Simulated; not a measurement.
GaSb:
```xyz
8
Lattice="4.3128 0.0000 0.0000 -2.1564 3.7350 0.0000 0.0000 0.0000 14.1546" Properties=species:S:1:pos:R:3 pbc="T T T"
Ga     2.1564     1.2450    14.1514
Sb     2.1564     1.2450     2.6576
Ga     0.0000     0.0000     3.5456
Sb     0.0000     0.0000     6.1853
Ga     0.0000     2.4900     7.0741
Sb     0.0000     2.4900     9.7349
Ga     0.0000     0.0000    10.6229
Sb     0.0000     0.0000    13.2626
```

Relaxed with PBEsol. Special points in fractions of this cell's reciprocal vectors: Γ (0.000, 0.000, 0.000); M (0.500, 0.000, 0.000); K (0.333, 0.333, 0.000); A (0.000, 0.000, 0.500); L (0.500, 0.000, 0.500); H (0.333, 0.333, 0.500).

Problem. List the band energies nearest the Fermi level at these points for DFT-PBEsol with PAW potentials.

Solution. In eV from the Fermi level; about four levels below and three above (degenerate sets whole), none deeper than 8.9 eV; points with the same levels are listed once.

```tsv
k	below	above
Γ	-0.14 -0.02 -0.02 0.00	0.20 0.61 0.89
M	-2.07 -2.06 -1.56 -1.23	0.41 0.59 0.82
K	-2.97 -2.30 -2.30 -1.73	1.41 2.17 2.17
A	-0.28 -0.28 -0.28 -0.28	0.34 0.34 1.09 1.09
L	-2.19 -2.19 -1.52 -1.52	0.83 0.83 1.34 1.34
H	-2.42 -2.42 -2.11 -2.11	1.51 1.51 2.56 2.56
```

Space group P6_3mc. The start of the workflow was typed in or built on a structure type; the Crystallography Open Database copy checked does not list it. It is not the phase usual at ambient conditions (space group No. 216). Symmetry was held in the PBEsol relaxation; of distortions, only those at the zone centre were tested. The Fermi level of a semimetal is unsure by some 0.05 eV on such meshes. Scalar-relativistic: spin–orbit coupling is off unless named, which matters more the heavier the elements.

Potentials: the earlier of the program's two PAW sets. The files were generated under PBE; for other functionals the program regenerates the frozen cores, and for LDA and PBEsol the local potential too.
